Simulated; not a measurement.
## Data sheet: Ge$_{2}$Sb$_{2}$Te$_{5}$ (DFT)

Ge₂Sb₂Te₅:
```yaml
crystal:
  lattice:
    - [2.10738, 1.21670, 17.20882]
    - [-2.10738, 1.21670, 17.20882]
    - [0.00000, -2.43339, 17.20882]
  atoms:
    - { symbol: Te, position: [0.00000, 0.00000, 0.00000] }
    - { symbol: Ge, position: [0.69976, 0.69976, 0.69976] }
    - { symbol: Te, position: [0.39876, 0.39876, 0.39876] }
    - { symbol: Sb, position: [0.10436, 0.10436, 0.10436] }
    - { symbol: Te, position: [0.80456, 0.80456, 0.80456] }
    - { symbol: Te, position: [0.19544, 0.19544, 0.19544] }
    - { symbol: Sb, position: [0.89564, 0.89564, 0.89564] }
    - { symbol: Te, position: [0.60124, 0.60124, 0.60124] }
    - { symbol: Ge, position: [0.30024, 0.30024, 0.30024] }
```

Space group R-3m (No. 166); conventional cell a = b = 4.215 Å, c = 51.626 Å, α = β = 90.00°, γ = 120.00°.

Method: plane-wave PAW PBE+D3(BJ). The cell and atoms are relaxed at this level. Other levels are named where they apply.

**Cell and energy**

```json
{
 "volume_per_atom": "29.42 Å³",
 "density": "6.44 g/cm³",
 "Formation energy from the elements (no fitted shifts)": "-111 meV/atom"
}
```

**Electronic structure**

```json
{
  "band_gap": "0.23 eV (indirect)",
  "valence_band_maximum": "at Γ",
  "conduction_band_minimum": "off the standard path, at k = (-0.150, -0.070, 0.328) in fractions of the reciprocal vectors",
  "smallest_direct_gap_on_the_standard_path": "0.30 eV",
  "electron_effective_mass": "0.086, 0.13, 0.57 mₑ (principal values)",
  "hole_effective_mass": "0.031, 0.031, 0.24 mₑ (principal values)"
}
```

The start of the workflow was typed in or built on a structure type; neither database checked (COD, Materials Project) lists it. It is not the phase usual at ambient conditions (space group No. 164). The cell was relaxed with PBE+D3(BJ) under the symmetry of its start; whether a distortion lowers the energy is not shown. The references are the lowest solids computed at this level, not always the standard phases. Scalar-relativistic: spin–orbit coupling is off unless named, which matters more the heavier the elements.

Potentials: the earlier of the program's two PAW sets.
